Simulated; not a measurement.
## Sc₃GeB: settings compared

Input:

```yaml
crystal:
  lattice:
    - [4.50826294, -0.09041319, 0.02418549]
    - [-0.09041319, 4.39106263, -0.09060262]
    - [0.02418549, -0.09060262, 4.47065719]
  atoms:
    - { symbol: Sc, position: [0.991228, 0.478334, 0.474196] }
    - { symbol: Sc, position: [0.515216, 0.008825, 0.48514] }
    - { symbol: Sc, position: [0.477067, 0.504471, 0.037824] }
    - { symbol: Ge, position: [0.007293, 0.965437, 0.987154] }
    - { symbol: B, position: [0.505132, 0.522325, 0.505532] }
kpoints:
  mp_grid: { grid: [4, 4, 4], shift: [0.0, 0.0, 0.5] }
magnetization:
  spin_polarized: false
scf:
  occupations: { method: methfessel_paxton, width: 0.0343 }
hamiltonian:
  pseudopotentials: { kind: paw }
  xc: lda
basis:
  ecutwfc: 420
output:
  forces: true
  stress: true
  eigenvalues: true
```

Run with:

```bash
dft run input.yaml --threads 1 --pin off --max-ram 2560MiB --backend cpu --events-out ev --progress --plain --runs-dir out
```

Origin of the cell: a known structure type with other elements, at an estimated volume, so it need not be a known compound.

Output of this run (shortened):

```
Pseudopotentials: kind: paw
Pseudopotential: Sc, paw, valence charge 11, recommended cutoff 420 eV (normal), Sc.paw
Pseudopotential: Ge, paw, valence charge 14, recommended cutoff 420 eV (normal), Ge.paw
Pseudopotential: B, paw, valence charge 3, recommended cutoff 420 eV (normal), B.paw
Functional definition: SPW92
  exchange = slater_x
  correlation = pw_c
Crystal: 5 atoms, lattice volume = 88.426 Å³
Basis set: ecut = 420 eV, 1739 PW (Γ)
Bands: 30, of which v1, the nominal top of the filled ones, is band 25 counted from 1 (24 counted from 0)
Symmetry: 1 space group operations
Space group: P1 (ITA 1), of the structure as read, at distance tolerance 4.5e-5 Å
k-points: 32 of 64 (time reversal used)
[… 8 lines left out …]
Initial density: superposition of atomic densities (neutral atoms: chi_scale 0, normalization atom), corrected by the library's trained network
Functional: x = slater, c = lda
SCF iter   1: F=—  HF=-10634.708139 eV  Δρ=5.88e-3  dr2=3.62e-2
SCF iter   2: F=—  HF=-10634.701487 eV  S|Δr|=    0.00e0  Δρ=2.92e-3  dr2=6.89e-3  defer=29
SCF iter   3: F=—  HF=-10634.700577 eV  S|Δr|=    0.00e0  Δρ=8.52e-4  dr2=5.47e-4  defer=29
SCF iter   4: F=—  HF=-10634.700498 eV  S|Δr|=    0.00e0  Δρ=2.78e-4  dr2=6.01e-5  defer=29
SCF iter   5: F=—  HF=-10634.700493 eV  S|Δr|=    0.00e0  Δρ=6.50e-5  dr2=3.50e-6  defer=29
SCF iter   6: F=—  HF=-10634.700492 eV  S|Δr|=    0.00e0  Δρ=2.04e-5  dr2=2.53e-7  defer=29
SCF iter   7: F=-10634.700492 eV  HF=-10634.700492 eV  S|Δr|=    0.00e0  Δρ=5.39e-6  dr2=3.95e-8
SCF 1 converged in 7 iterations: F = -10634.700492 eV  dr2 = 3.95e-8
SCF converged after 7 iterations
Stability not checked: this state was not tested for a lower state beside it, because cold or Methfessel-Paxton smearing, or corrected tetrahedra, fill the levels in a way that the test cannot read (fill_not_monotonic; […]
Free energy (F): -10634.700492 eV
Harris-Foulkes:  -10634.700492 eV  (|F-HF|=2.80e-8)
Internal energy: -10634.700408 eV  (E = F + TS)
E sigma→0 (E₀):  -10634.700471 eV
Entropy (-TS):   -0.000084 eV (-0.017 meV/atom)
Fermi energy:    10.397582 eV
--- Per-component energies (eV) ---
  E_band       = -544.099753
  E_kinetic    = 951.947818
  E_local      = -4648.229101  (includes V_loc(G=0)·N_el)
  E_nonlocal   = 694.261999
  E_hartree    = 1812.316320
  E_xc         = -420.416678
  E_vxc        = -493.928800  (∫ρ·V_xc dr)
  E_paw        = -4744.744947  (= ΣΔE_a)
  E_vpaw       = -672.785381  (= ΣTr[D̂ρ^β])
  E_aug_tail   = 0.000308  (compensation charges beyond the density's cutoff)
  E_ewald      = -4282.705057
  E_core_change = 2.868929  (= ΣΔE_core)
  E_smearing   = -0.000084  (= −TS)
  Σ components = -10634.700492   (vs F -10634.700492, Δ=0.00e0)
--- Forces (eV/Å), atoms counted from 1 ---
  atom   1  Sc     0.561403     0.539005     0.869868
  atom   2  Sc    -0.319584     0.076292     0.770064
  atom   3  Sc     0.222784    -0.083090    -2.911929
  atom   4  Ge    -0.062494     0.402545     0.226345
  atom   5  B     -0.402130    -0.934755     1.045665
  max |Σ_I F_I| component: 1.99e-5 eV/Å
--- Stress (GPa, compression-positive) ---
        0.053833       2.353176      -0.488576
        2.353176       5.902546       2.168314
       -0.488576       2.168315       1.740060
  P = ⅓ Tr σ = 2.5655 GPa (25.655 kbar)
```

The same input was run again with these changes:

1. `kpoints.mp_grid.grid` [4, 4, 4] → [2, 2, 2]; `scf.initial_density.chi_scale` default → 0.0; `scf.lower_state_search` default → "off"
2. `kpoints.mp_grid.grid` [4, 4, 4] → [1, 1, 1]
3. `scf.algorithm` default → direct_min
4. `scf.convergence.dr2_threshold` default → -1.0e-06; `scf.max_iter` default → 60

| run | end | SCF iterations | P (GPa) | max force component (eV/Å) | moment (μB) | ΔE(σ→0) (meV/atom) |
| --- | --- | --- | --- | --- | --- | --- |
| base | converged | 7 | 2.57 | 2.912 | – | 0 |
| 1 | converged | 10 | 2.33 | 2.919 | – | 50.61 |
| 2 | converged | 11 | 6.42 | 3.154 | – | 603.31 |
| 3 | converged | 9 | 2.57 | 2.912 | – | 0.00 |
| 4 | input refused | 0 | – | – | – | – |

Energies are compared only where functional, datasets, charge and starting cell are the same.

Not properties of the system: run 1 (too coarse or loose: `kpoints.mp_grid.grid` = [2, 2, 2]), run 2 (too coarse or loose: `kpoints.mp_grid.grid` = [1, 1, 1]).

Caveats of the base run: the k mesh is coarse if the cell is a metal.

The base run took 7.7 s on 1 thread of AMD EPYC 7R43 64-Core Processor (Zen 3), with other jobs on the host, peak memory 0.4 GiB, from the program's own first density.
